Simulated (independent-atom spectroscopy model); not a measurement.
Data sheet for Dy₃In₅ from an independent-atom model

Density 8.626 g/cm³ (from a DFT-relaxed cell); formula mass 1060 g/mol; mass fractions Dy 45.9 %, In 54.1 %.

**X-ray fluorescence.** Simulated primary fluorescence of a thick homogeneous sample (Sherman equation, xraylib cascade cross sections); no secondary enhancement or detector response. Only a fixed set of main lines is modelled (Kα, Kβ; from Sc Lℓ, Lη, Lα, Lβ1-4,6,15, Lγ1-3; from Gd Mα and Mβ, which are rough), and Siegbahn partners within 80 eV are merged at their weighted mean. Lines under 1 keV or 0.3 % are left out.

Conditions: 59.54 keV photons, incidence 30°, take-off 60° from the surface.

```
energy (keV)  assignment  relative intensity  depth (μm)
       6.491    Dy Lα1,2                 1.5         3.0
       7.248      Dy Lβ1                 1.1         3.9
       7.636   Dy Lβ2,15                0.37         4.5
      24.002      In Kα2                21.6          28
      24.210      In Kα1                40.9          28
      27.263    In Kβ1,3                13.4          33
      27.862      In Kβ2                 2.5          34
      45.208      Dy Kα2                55.0          39
      45.998      Dy Kα1               100.0          39
      51.947      Dy Kβ3                11.9          44
      52.113      Dy Kβ1                23.1          44
      53.482      Dy Kβ2                 8.1          45
```

The depth is the 1/e sampling depth of each line in this geometry.

**X-ray optical constants.** With n = 1 − δ + iβ, δ and β are computed by summing Henke factors over the formula unit; they are rough near edges. The attenuation length counts photoabsorption alone, and no critical angle is given where β exceeds 0.3 δ.

```
hν (eV)          δ          β  attenuation length (μm)  critical angle (°)
  91.84  5.810e-02  5.717e-02                   0.0188                   –
    101  5.620e-02  3.755e-02                   0.0260                   –
  676.8  1.574e-03  1.315e-03                    0.111                   –
    733  1.566e-03  1.118e-03                    0.120                   –
   1210  6.653e-04  2.528e-04                    0.323                   –
 1486.7  5.158e-04  2.470e-04                    0.269                   –
 2293.2  2.512e-04  6.774e-05                    0.635                1.28
   4300  7.195e-05  1.748e-05                     1.31               0.687
 6403.8  3.482e-05  4.245e-06                     3.63               0.478
 6930.3  2.959e-05  3.189e-06                     4.46               0.441
12398.4  9.648e-06  7.732e-07                     10.3               0.252
```

The total electron density is 2.17 per Å³.

**Electron mean free paths.** Calculated: TPP-2M for λ, Dirac partial waves of free atoms for elastic scattering, and the effective attenuation length L = λ(1 − 0.738 ω), ω being the single-scattering albedo. The TPP-2M gap parameter is set to 0, which shortens the paths if the solid is an insulator. Both formulas are extrapolated above 2 keV.

TPP-2M valence count per formula unit: 42; free-electron plasmon energy 16.8 eV.

```
energy (eV)  inelastic λ (nm)  elastic (nm)  transport (nm)  albedo  attenuation length (nm)
        243             0.787         0.474            1.67   0.320                    0.601
        500              1.24         0.663            2.31   0.350                    0.923
       1000              2.05         0.931            4.29   0.323                     1.56
       1400              2.65          1.10            6.25   0.298                     2.06
       2000              3.49          1.33            9.57   0.268                     2.80
       2830              4.61          1.60            15.0   0.235                     3.81
       8000              10.8          2.90            64.9   0.143                     9.70
      10000              13.1          3.32            89.9   0.127                     11.9
```
